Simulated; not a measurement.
Input, command and steps of a relaxation.

```yaml
crystal:
  lattice:
    - [3.5874453869, 0.0, 0.0]
    - [0.0, 3.5874453869, 0.0]
    - [0.0, 0.0, 3.0928103765]
  atoms:
    - { symbol: Sc, position: [0.0, 0.0, 0.0] }
    - { symbol: Fe, position: [0.5, 0.5, 0.5], spin: 2.8 }
    - { symbol: C, position: [0.5, 0.0, 0.0] }
    - { symbol: C, position: [0.0, 0.5, 0.0] }
basis:
  ecutwfc: 420
kpoints:
  mp_grid: { grid: [6, 6, 6] }
hamiltonian:
  xc: pbe
scf:
  occupations: { method: gaussian, width: 0.1 }
  lower_state_search: "off"
output:
  forces: true
  stress: true
  eigenvalues: true
  populations: true
magnetization:
  spin_polarized: true
relax:
  adjacent_minimum: "off"
  f_tol: 0.04
  max_steps: 70
  cell: { stress_tol: 0.4 }
```

```bash
dft run input.yaml --threads 1 --pin off --max-ram 2560MiB --backend cpu --events-out ev --progress --plain --runs-dir out
```

Level of theory: DFT PBE, scalar-relativistic, plane waves, PAW.

Of 10 frames 10 are shown, positions in Å and forces in eV/Å; the SCF threshold varies from step to step. Steps run on the plane waves of an earlier cell, with a Pulay correction in the pressure. The basis is chosen afresh for the last frame, the zero of the energies, and at times for earlier ones too; energy and pressure can step there, also at an unchanged geometry. Here that happened at step 7 (-30 meV/atom, 3.4 GPa); frames between the last choice of the basis and such a step carry an error that grows, as the cell changes, to that size.

```xyz
4
Lattice="3.5874 0.0000 0.0000 0.0000 3.5874 0.0000 0.0000 0.0000 3.0928" Properties=species:S:1:pos:R:3:forces:R:3 pbc="T T T" step=1 free_energy_over_end_meV_per_atom=764.35 pressure_GPa=52.19
Sc    0.0000    0.0000    0.0000    0.0000    0.0000    0.0000
Fe    1.7937    1.7937    1.5464    0.0000    0.0000    0.0000
C     1.7937    0.0000    0.0000    0.0000    0.0000    0.0000
C     0.0000    1.7937    0.0000    0.0000    0.0000    0.0000
4
Lattice="3.7623 0.0000 0.0000 0.0000 3.7623 0.0000 0.0000 0.0000 2.9952" Properties=species:S:1:pos:R:3:forces:R:3 pbc="T T T" step=2 free_energy_over_end_meV_per_atom=356.42 pressure_GPa=28.51
Sc    0.0000    0.0000    0.0000    0.0000    0.0000    0.0000
Fe    1.8811    1.8811    1.4976    0.0000    0.0000    0.0000
C     1.8811    0.0000    0.0000    0.0000    0.0000    0.0000
C     0.0000    1.8811    0.0000    0.0000    0.0000    0.0000
4
Lattice="3.9371 0.0000 0.0000 0.0000 3.9371 0.0000 0.0000 0.0000 2.8940" Properties=species:S:1:pos:R:3:forces:R:3 pbc="T T T" step=3 free_energy_over_end_meV_per_atom=129.33 pressure_GPa=11.85
Sc    0.0000    0.0000    0.0000    0.0000    0.0000    0.0000
Fe    1.9686    1.9686    1.4470    0.0000    0.0000    0.0000
C     1.9686    0.0000    0.0000    0.0000    0.0000    0.0000
C     0.0000    1.9686    0.0000    0.0000    0.0000    0.0000
4
Lattice="4.0757 0.0000 0.0000 0.0000 4.0757 0.0000 0.0000 0.0000 2.7443" Properties=species:S:1:pos:R:3:forces:R:3 pbc="T T T" step=4 free_energy_over_end_meV_per_atom=47.08 pressure_GPa=4.01
Sc    0.0000    0.0000    0.0000    0.0000    0.0000    0.0000
Fe    2.0378    2.0378    1.3722    0.0000    0.0000    0.0000
C     2.0378    0.0000    0.0000    0.0000    0.0000    0.0000
C     0.0000    2.0378    0.0000    0.0000    0.0000    0.0000
4
Lattice="4.1356 0.0000 0.0000 0.0000 4.1356 0.0000 0.0000 0.0000 2.6907" Properties=species:S:1:pos:R:3:forces:R:3 pbc="T T T" step=5 free_energy_over_end_meV_per_atom=37.56 pressure_GPa=1.30
Sc    0.0000    0.0000    0.0000    0.0000    0.0000    0.0000
Fe    2.0678    2.0678    1.3453    0.0000    0.0000    0.0000
C     2.0678    0.0000    0.0000    0.0000    0.0000    0.0000
C     0.0000    2.0678    0.0000    0.0000    0.0000    0.0000
4
Lattice="4.1542 0.0000 0.0000 0.0000 4.1542 0.0000 0.0000 0.0000 2.6854" Properties=species:S:1:pos:R:3:forces:R:3 pbc="T T T" step=6 free_energy_over_end_meV_per_atom=37.10 pressure_GPa=-0.02
Sc    0.0000    0.0000    0.0000    0.0000    0.0000    0.0000
Fe    2.0771    2.0771    1.3427    0.0000    0.0000    0.0000
C     2.0771    0.0000    0.0000    0.0000    0.0000    0.0000
C     0.0000    2.0771    0.0000    0.0000    0.0000    0.0000
4
Lattice="4.1542 0.0000 0.0000 0.0000 4.1542 0.0000 0.0000 0.0000 2.6854" Properties=species:S:1:pos:R:3:forces:R:3 pbc="T T T" step=7 free_energy_over_end_meV_per_atom=6.73 pressure_GPa=3.39
Sc    0.0000    0.0000    0.0000    0.0000    0.0000    0.0000
Fe    2.0771    2.0771    1.3427    0.0000    0.0000    0.0000
C     2.0771    0.0000    0.0000    0.0000    0.0000    0.0000
C     0.0000    2.0771    0.0000    0.0000    0.0000    0.0000
4
Lattice="4.2062 0.0000 0.0000 0.0000 4.2062 0.0000 0.0000 0.0000 2.6631" Properties=species:S:1:pos:R:3:forces:R:3 pbc="T T T" step=8 free_energy_over_end_meV_per_atom=1.42 pressure_GPa=0.90
Sc    0.0000    0.0000    0.0000    0.0000    0.0000    0.0000
Fe    2.1031    2.1031    1.3316    0.0000    0.0000    0.0000
C     2.1031    0.0000    0.0000    0.0000    0.0000    0.0000
C     0.0000    2.1031    0.0000    0.0000    0.0000    0.0000
4
Lattice="4.2382 0.0000 0.0000 0.0000 4.2382 0.0000 0.0000 0.0000 2.6359" Properties=species:S:1:pos:R:3:forces:R:3 pbc="T T T" step=9 free_energy_over_end_meV_per_atom=0.60 pressure_GPa=-0.18
Sc    0.0000    0.0000    0.0000    0.0000    0.0000    0.0000
Fe    2.1191    2.1191    1.3179    0.0000    0.0000    0.0000
C     2.1191    0.0000    0.0000    0.0000    0.0000    0.0000
C     0.0000    2.1191    0.0000    0.0000    0.0000    0.0000
4
Lattice="4.2382 0.0000 0.0000 0.0000 4.2382 0.0000 0.0000 0.0000 2.6359" Properties=species:S:1:pos:R:3:forces:R:3 pbc="T T T" step=10 free_energy_over_end_meV_per_atom=0.00 pressure_GPa=-0.17
Sc    0.0000    0.0000    0.0000    0.0000    0.0000    0.0000
Fe    2.1191    2.1191    1.3179    0.0000    0.0000    0.0000
C     2.1191    0.0000    0.0000    0.0000    0.0000    0.0000
C     0.0000    2.1191    0.0000    0.0000    0.0000    0.0000
```

The start puts this composition into another compound's structure type, which needn't suit it. At the end the space group is P4/mmm (tolerance 0.05 Å).

Time: 39 s on 1 thread of Oxide Virtual Turin-like Processor (Zen 5), on a shared host, peak memory 0.45 GiB.

The k mesh is coarse. Only parallel moments were tried here.